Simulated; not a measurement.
Fields on a plane of Hf3N4 (space group Fd-3m)

```xyz
14
Lattice="0.0000 4.5022 4.5022 4.5022 0.0000 4.5022 4.5022 4.5022 0.0000" Properties=species:S:1:pos:R:3 pbc="T T T"
Hf     3.3766     3.3766     1.1255
Hf     3.3766     1.1255     3.3766
Hf     1.1255     1.1255     1.1255
Hf     1.1255     3.3766     3.3766
Hf     6.7532     6.7532     6.7532
Hf     4.5022     4.5022     4.5022
N      5.6974     5.6974     3.3069
N      5.5580     7.9484     5.5580
N      3.3069     3.3069     3.3069
N      7.9484     5.5580     5.5580
N      5.6974     3.3069     5.6974
N      5.5580     5.5580     7.9484
N      3.3069     5.6974     5.6974
N      7.9484     7.9484     7.9484
```

The slice is a {100} plane (indices of the conventional cell) through the point (0.125, 0.125, 0.625) (fractional), spanned by u = [100] and v = [0 1 -1] in vectors of this cell: u (6.37 Å) and v (6.37 Å, at 90° to u). It covers one period; positions are fractions (u, v).

Atoms on it: Hf at (0.00, 0.00); Hf at (0.00, 0.50); N at (0.23, 0.25), 0.1 Å off the plane; N at (0.23, 0.75), 0.1 Å off the plane; N at (0.77, 0.25), 0.1 Å off the plane; N at (0.77, 0.75), 0.1 Å off the plane. All other atoms lie more than 1 Å off the plane.

Method: PBEsol (plane waves to 420 eV, PAW, scalar-relativistic). k mesh 5×5×5. Inside the PAW spheres the values are not all-electron values, and peaks at nuclei hang on which shells count as valence. Hf3N4 is run without spin polarisation. Hf3N4 was relaxed with its symmetry unable to fall. Spin-orbit coupling is left out, though Hf is heavy. This structure of Hf3N4 comes from the Materials Project and wasn't matched to a measured cell, so whether it has been observed is unchecked; the measured ambient cells at hand have space group No. 220.

| v \ u | 0.00 | 0.12 | 0.25 | 0.38 | 0.50 | 0.62 | 0.75 | 0.88 |
|---|---|---|---|---|---|---|---|---|
| 0.88 | 0.001 | 0.010 | 0.037 | 0.006 | 0.001 | 0.006 | 0.037 | 0.010 |
| 0.75 | 0.001 | 0.029 | 0.005 | 0.012 | 0.004 | 0.012 | 0.005 | 0.029 |
| 0.62 | 0.001 | 0.010 | 0.037 | 0.006 | 0.001 | 0.006 | 0.037 | 0.010 |
| 0.50 | 0.002 | 0.002 | 0.002 | 0.000 | 0.000 | 0.000 | 0.002 | 0.002 |
| 0.38 | 0.001 | 0.010 | 0.037 | 0.006 | 0.001 | 0.006 | 0.037 | 0.010 |
| 0.25 | 0.001 | 0.029 | 0.005 | 0.012 | 0.004 | 0.012 | 0.005 | 0.029 |
| 0.12 | 0.001 | 0.010 | 0.037 | 0.006 | 0.001 | 0.006 | 0.037 | 0.010 |
| 0.00 | 0.002 | 0.002 | 0.002 | 0.000 | 0.000 | 0.000 | 0.002 | 0.002 |

Values: density of the highest valence band (whole band, smooth part) in e/Å³. 

```
|10267632100000000000000012367620|
|41023321000000001000000001233201|
|74001111000000011100000001111004|
|75100111000000111110000001110015|
|54100122110001122211000112210014|
|32100222221111223221111222220012|
|22101231133222233322223311321012|
|22101220034322334332234300221012|
|22101231133222233322223311321012|
|32100222221111223221111222220012|
|54100122110001122211000112210014|
|75100111000000111110000001110015|
|74001111000000011100000001111004|
|41023321000000001000000001233201|
|10267632100000000000000012367620|
|00389742100000000000000012479830|
|10267632100000000000000012367620|
|41023321000000001000000001233201|
|74001111000000011100000001111004|
|75100111000000111110000001110015|
|54100122110001122211000112210014|
|32100232221111223221111222220012|
|22101231133222233322223311321012|
|22101220034322334332234300221012|
|22101231133222233322223311321012|
|32100232221111223221111222220012|
|54100122110001122211000112210014|
|75100111000000111110000001110015|
|74001111000000011100000001111004|
|41023321000000001000000001233201|
|10267632100000000000000012367620|
|00389742100000000000000012479830|
```
Scale: ten equal steps from 0.002 (start of '0') to 0.040 (end of '9'), in the order '0123456789'. Values: density of the lowest conduction band (whole band as if filled, smooth part) in e/Å³. The map has 32 points along u (one character each, u = 0 at the left) and 32 along v (v = 0 in the bottom row). 

| Item | Result |
|---|---|
| Element round which the density of the highest valence band (whole band, smooth part) is largest on this plane | N |
